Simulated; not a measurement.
Input:

TiC:
```cif
data_C2Ti2
_chemical_formula_sum 'Ti2 C2'
_space_group_name_H-M_alt 'P 1'
_space_group_IT_number 1
_cell_length_a 3.04167
_cell_length_b 3.04167
_cell_length_c 5.38055
_cell_angle_alpha 90.000
_cell_angle_beta 90.000
_cell_angle_gamma 120.000
loop_
_space_group_symop_operation_xyz
  'x, y, z'
loop_
_atom_site_label
_atom_site_type_symbol
_atom_site_fract_x
_atom_site_fract_y
_atom_site_fract_z
_atom_site_occupancy
Ti1 Ti 0.00000 0.00000 0.00000 1
Ti2 Ti 0.00000 0.00000 0.50000 1
C1 C 0.33333 0.66667 0.25000 1
C2 C 0.66667 0.33333 0.75000 1
```

This is the PBE-relaxed structure.

Q: All from plane-wave PAW PBE, unless another level is named. Give the electronic character.

A: metallic (no gap).

Q: Predict the formation energy from the elements (no fitted shifts).

A: -38 kJ/mol of atoms.

Q: Next, the density of states at the Fermi level?

A: 0.29 states/eV per atom (mean over ±0.08 eV).

Space group P6_3/mmc (NiAs type). The cell is a constructed one: a structure type filled with these elements; neither database checked (COD, Materials Project) lists it. It is not the phase usual at ambient conditions (space group No. 225). Symmetry was held in the PBE relaxation; its stability against distortions is not shown here. No spin polarisation was allowed. The references are the lowest solids computed at this level, not always the standard phases.

Potentials: the later of the program's two PAW sets.
